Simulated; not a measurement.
CdSe:
```
CELL_PARAMETERS angstrom
      0.00000     3.00373     3.00373
      3.00373     0.00000     3.00373
      3.00373     3.00373     0.00000
ATOMIC_POSITIONS crystal
  Se 0.75000 0.75000 0.75000
  Cd 0.00000 0.00000 0.00000
```

Tensor components refer to the Cartesian frame of this cell.

Q: Give the high-frequency dielectric tensor and the Born effective charge tensors of the independent atoms from DFPT, plane-wave PAW LDA.

A: 
ε∞:
```
8.64  0.00  0.00
0.00  8.64  0.00
0.00  0.00  8.64
```
Z* of atom 1 (Se), rows: field, columns: displacement, in e:
```
-2.21   0.00   0.00
 0.00  -2.21   0.00
 0.00   0.00  -2.21
```
Z* of atom 2 (Cd), rows: field, columns: displacement, in e:
```
2.21  0.00  0.00
0.00  2.21  0.00
0.00  0.00  2.21
```

Space group F-43m (zinc blende). The LDA relaxation kept the symmetry of its start; phonons on a q-mesh show no instability. Spin–orbit coupling is left out wherever it is not named.

Potentials: the later of the program's two PAW sets.
